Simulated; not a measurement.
Relaxed-ion elastic tensor of Bi2S3 (La2O3 or Ni2Al3 type, P-3m1) in GPa (Voigt order), DFT-PBEsol with PAW potentials; density 6.46 g/cm³, 26.42 Å³ per atom.

```json
[
 {"": "1", "1": "81.2", "2": "25.4", "3": "10.8", "4": "-0.1", "5": "0.0", "6": "0.0"},
 {"": "2", "1": "25.4", "2": "81.2", "3": "10.8", "4": "0.1", "5": "0.0", "6": "0.0"},
 {"": "3", "1": "10.8", "2": "10.8", "3": "19.3", "4": "0.0", "5": "0.0", "6": "0.0"},
 {"": "4", "1": "-0.1", "2": "0.1", "3": "0.0", "4": "6.0", "5": "0.0", "6": "0.0"},
 {"": "5", "1": "0.0", "2": "0.0", "3": "0.0", "4": "0.0", "5": "6.0", "6": "-0.1"},
 {"": "6", "1": "0.0", "2": "0.0", "3": "0.0", "4": "0.0", "5": "-0.1", "6": "27.9"}
]
```

Task: Is the crystal mechanically stable?

Result: Yes: the smallest eigenvalue of C is 6.0 GPa.

Task: Work out the Voigt, Reuss and Hill averages.

Result: K_V = 30.6, K_R = 17.9, K_H = 24.3; G_V = 17.0, G_R = 9.9, G_H = 13.4 GPa.

Task: Give Young's modulus, Poisson's ratio, Pugh's ratio and the universal anisotropy index.

Result: E = 9KG/(3K + G) = 34.0 GPa; ν = 0.27; K/G = 1.81 (near the Pugh limit of 1.75, no verdict); A_U = 5G_V/G_R + K_V/K_R − 6 = 4.30.

Task: Estimate the sound speeds and the Debye temperature.

Result: v_l = √((K + 4G/3)/ρ) = 2550 m/s, v_t = √(G/ρ) = 1440 m/s, mean 1600 m/s; Θ = (h/k)(3n/4πV)^(1/3) v_m = 160 K.

Task: Solve the Christoffel equation for the three sound speeds along x, y, z.

Result: Eigenvalues of C_ijkl n_j n_l equal ρv². In km/s, slowest first: x 0.96, 2.08, 3.54; y 0.96, 2.08, 3.54; z 0.96, 0.96, 1.73.

Task: How much does each axis shrink under pressure?

Result: Linear compressibilities β_i = Σ_j S_ij (j = 1 to 3): x 4.7, y 4.7, z 47 per TPa.

The cell is a constructed one: a structure type filled with these elements; neither database checked (COD, Materials Project) lists it. COD files the formula under space group No. 62. Whether it is the stable phase at ambient conditions was not checked. The cell was relaxed with PBEsol under the symmetry of its start; whether a distortion lowers the energy is not shown. Scalar-relativistic: spin–orbit coupling is off unless named, which matters more the heavier the elements.

Potentials: the earlier of the program's two PAW sets. The files were generated under PBE; for other functionals the program regenerates the frozen cores, and for LDA and PBEsol the local potential too.
